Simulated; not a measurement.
Nb$_{3}$Au:
```xyz
4
Lattice="1.7403 -2.1908 0.0000 1.7403 2.1908 0.0000 0.0000 0.0000 9.2955" Properties=species:S:1:pos:R:3 pbc="T T T"
Nb     1.7403     0.0000     6.9889
Nb     1.7403     0.0000     2.3066
Nb     0.0000     0.0000     4.6477
Au     0.0000     0.0000     0.0000
```

Relaxed with r²SCAN. Special points in fractions of this cell's reciprocal vectors: Γ (0.000, 0.000, 0.000); Y (-0.500, 0.500, 0.000); C0 (-0.408, 0.592, 0.000); Σ0 (0.408, 0.408, 0.000); Z (0.000, 0.000, 0.500); A0 (0.408, 0.408, 0.500); E0 (-0.408, 0.592, 0.500); T (-0.500, 0.500, 0.500); S (0.000, 0.500, 0.000); R (0.000, 0.500, 0.500).

Q: List the band energies nearest the Fermi level at these points for plane-wave PAW r²SCAN.

A: In eV from the Fermi level; about four levels below and three above (degenerate sets whole), none deeper than 8.9 eV; points with the same levels are listed once.

```json
[
 {"k": "Γ", "below": "-2.40 -1.92 -0.88 -0.78", "above": "0.48 1.31 1.37"},
 {"k": "Y", "below": "-2.35 -2.12 -1.35 -0.30", "above": "1.80 1.90 2.52"},
 {"k": "C0", "below": "-2.52 -1.77 -1.40 -0.86", "above": "1.77 1.94 2.45"},
 {"k": "Z", "below": "-2.46 -1.81 -0.93 -0.41", "above": "0.37 0.50 1.09"},
 {"k": "A0", "below": "-2.11 -1.61 -0.69 -0.10", "above": "0.36 0.53 2.68"},
 {"k": "T", "below": "-1.99 -1.85 -0.75 -0.37", "above": "1.00 2.14 2.36"},
 {"k": "S", "below": "-2.29 -1.52 -1.40 -1.28", "above": "0.10 1.02 1.42"},
 {"k": "R", "below": "-1.54 -1.14 -1.08 -0.03", "above": "0.18 0.88 2.74"}
]
```

Space group Cmmm. The first step of the workflow began from a Materials Project structure, measured or hypothetical; the Crystallography Open Database copy checked does not list it. COD files the formula under space group No. 223. With Nb and Au taken as one species the cell comes only roughly near the higher symmetry I4/mmm; it may be an ordered model of a mixed-site phase. Whether it is the stable phase at ambient conditions was not checked. The r²SCAN relaxation kept the symmetry of its start; whether a distortion lowers the energy is not shown. The run is not spin-polarised. Spin–orbit coupling is left out wherever it is not named.

Potentials: the later of the program's two PAW sets.
